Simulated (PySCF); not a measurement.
## What different calculations give for CH3FI2Si (SMILES C[Si](F)(I)I)

```csv
quantity,value,level,conditions
dipole moment,1.91 D,"PBE/def2-TZVP, PySCF",[1]
dipole moment,1.98 D,"r2SCAN/def2-TZVP, PySCF",[1]
highest occupied level,-6.58 eV,"PBE/def2-TZVP, PySCF",[1]
highest occupied level,-6.89 eV,"r2SCAN/def2-TZVP, PySCF",[1]
mean static polarisability,103 bohr³,"PBE/def2-TZVP, PySCF",[1]
mean static polarisability,100 bohr³,"r2SCAN/def2-TZVP, PySCF",[1]
orbital gap,4.41 eV,"PBE/def2-TZVP, PySCF",[1]
orbital gap,4.96 eV,"r2SCAN/def2-TZVP, PySCF",[1]
```

[1] gas phase, geometry B3LYP-D3(BJ)/def2-SVP.

Each value carries the errors of the level beside it; levels differ from row to row.
